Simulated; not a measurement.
**La2P3H7O11 — La-139 NMR of the central transition**

Cell: a Materials Project structure (computed, not necessarily an observed phase), atoms as given.

Space group P-1 (No. 2); a = 8.1495, b = 8.8380, c = 9.6380 Å, α = 63.02°, β = 67.33°, γ = 72.11°.

```csv
site,Wyckoff,site symmetry,x,y,z
La1,2i,1,0.4026,0.4418,0.3522
La2,2i,1,0.1625,0.7586,0.0024
H5,2i,1,0.6724,0.1138,0.4744
H6,2i,1,0.4750,0.0786,0.5693
H7,2i,1,0.7160,0.8274,0.8534
H8,2i,1,0.6280,0.9568,0.2069
H9,2i,1,0.9474,0.0923,0.5957
H11,2i,1,0.4226,0.1354,0.8683
H13,2i,1,0.0329,0.6269,0.6613
P19,2i,1,0.0162,0.1725,0.6551
P21,2i,1,0.8338,0.4695,0.2595
P23,2i,1,0.6059,0.7069,0.9009
O25,2i,1,0.4790,0.7795,0.7906
O26,2i,1,0.9606,0.9624,0.1780
O27,2i,1,0.2199,0.6516,0.7855
O28,2i,1,0.9096,0.6252,0.1159
O29,2i,1,0.3351,0.4785,0.6138
O30,2i,1,0.4940,0.6717,0.0795
O31,2i,1,0.8061,0.7744,0.4708
O32,2i,1,0.6416,0.9567,0.1026
O33,2i,1,0.4428,0.8431,0.4623
O37,2i,1,0.2722,0.4516,0.1330
O38,2i,1,0.1319,0.6780,0.3133
```

One atom of each set is listed.

Level of theory: DFT, r2SCAN, plane waves and PAW, scalar-relativistic, 500 eV cutoff, Γ-centred 4×3×3 k-points, Fermi–Dirac smearing 0.02 eV.

La-139 has I = 7/2 and Q = 206.0 mb (Pyykkö 2018); at 9.4 T its Larmor frequency is ν₀ = 57.0 MHz (from the bare nuclear moment; shielding lowers the observed one by a per cent or two). Only the quadrupole interaction is simulated: positions count from each site's isotropic chemical shift, and shift anisotropy, dipolar and J coupling are left out.

Question: What does the La-139 spectrum (static powder) show for each site?

Answer: 

| site | first shell | C_Q (MHz) | η | P_Q (MHz) | δ_QIS (ppm) | breadth (kHz) |
| --- | --- | --- | --- | --- | --- | --- |
| La1 | 9 O at 2.48–2.86 Å | -42.0 | 0.46 | 43.5 | -1485 | 582 |
| La2 | 9 O at 2.33–2.97 Å | 36.2 | 0.99 | 41.7 | -1367 | 584 |

δ_QIS = −(ν_Q²/30ν₀²)[I(I+1) − 3/4](1 + η²/3) × 10⁶ ppm with ν_Q = 3|C_Q|/[2I(2I−1)]; it falls as 1/B₀² in ppm, and the breadth as 1/B₀ in kHz.

The largest force is 0.7 eV/Å, so the atoms aren't at the calculated equilibrium and relaxing them would move these values. Without spin–orbit coupling (the program notes it for La) the gradients can shift by some per cent, and by up to a factor of two, as the program warns.

Cost: a run of the calculation behind this (46 atoms in its input) took 7.3 min (wall time) on one thread of Intel Xeon at 2.7 GHz, with a peak memory of 2.8 GiB. The command was `dft run input.yaml --threads 1 --pin off --max-ram 3072MiB --backend cpu --events-out ev --progress --plain --runs-dir out`. The host was shared, so the time is rough. The program was a development build.
